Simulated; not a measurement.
In₂O₃:
```yaml
crystal:
  lattice:
    - [2.75621, 1.59130, 4.84552]
    - [-2.75621, 1.59130, 4.84552]
    - [0.00000, -3.18259, 4.84552]
  atoms:
    - { symbol: In, position: [0.14255, 0.14255, 0.14255] }
    - { symbol: In, position: [0.85745, 0.85745, 0.85745] }
    - { symbol: In, position: [0.35745, 0.35745, 0.35745] }
    - { symbol: In, position: [0.64255, 0.64255, 0.64255] }
    - { symbol: O, position: [0.54585, 0.25000, 0.95415] }
    - { symbol: O, position: [0.45415, 0.75000, 0.04585] }
    - { symbol: O, position: [0.95415, 0.54585, 0.25000] }
    - { symbol: O, position: [0.04585, 0.45415, 0.75000] }
    - { symbol: O, position: [0.25000, 0.95415, 0.54585] }
    - { symbol: O, position: [0.75000, 0.04585, 0.45415] }
```

This is the PBEsol-relaxed structure. Cartesian axes are those of the cell as given.

**Question.** All from the unnamed program at the PBEsol level (PAW), unless another level is named. Predict the bulk modulus (Birch–Murnaghan fit).

**Answer.** 1610 kbar.

**Question.** Give the elastic constants (relaxed ions, GPa).

**Answer.** C11 = 282, C12 = 150, C13 = 113, C14 = 7.5, C33 = 209, C44 = 60.5.

Space group R-3c (corundum). The first step of the workflow began from a Materials Project structure, measured or hypothetical; the Crystallography Open Database files this formula in space group No. 167, but the cells were not matched. It is not the phase usual at ambient conditions (space group No. 206). Symmetry was held in the PBEsol relaxation; its stability against distortions is not shown here.

Potentials: the later of the program's two PAW sets.
